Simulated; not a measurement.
AlNi in space group P4/mmm (No. 123; Al on 2f, Ni on 2h, Al on 2g, Ni on 2e) at seven volumes, the unnamed program at the PBEsol level (PAW), shape and atoms relaxed at each. One row is withheld.

```json
[
 {"V (Å³/atom)": "11.068", "P (GPa)": "18.03"},
 {"V (Å³/atom)": "11.432", "P (GPa)": "11.02"},
 {"V (Å³/atom)": "11.797", "P (GPa)": "5.06"},
 {"V (Å³/atom)": "12.162", "P (GPa)": "0.01"},
 {"V (Å³/atom)": "12.527", "P (GPa)": "?"},
 {"V (Å³/atom)": "12.892", "P (GPa)": "-7.92"},
 {"V (Å³/atom)": "13.257", "P (GPa)": "-11.00"}
]
```

Fit the shown pressures and predict the withheld one.

Third-order Birch–Murnaghan: P = (3/2)B₀(x^(7/2) − x^(5/2))[1 + (3/4)(B′ − 4)(x − 1)] with x = (V₀/V)^(2/3). Least squares on the six rows gives V₀ = 12.163 Å³/atom, B₀ = 154.8 GPa, B′ = 4.47. At V = 12.527, x = 0.9805 and P = -4.27 GPa. The run itself gave -4.29 GPa.

The start of the workflow was typed in or built on a structure type; neither database checked (COD, Materials Project) lists it. It is not the phase usual at ambient conditions (space group No. 221). The PBEsol relaxation kept the symmetry of its start; its stability against distortions is not shown here. The workflow began spin-polarised and lost its moments. The program gave a warning on the electronic state, which may not be the lowest.

Potentials: the earlier of the program's two PAW sets. The files were generated under PBE; for other functionals the program regenerates the frozen cores, and for LDA and PBEsol the local potential too.
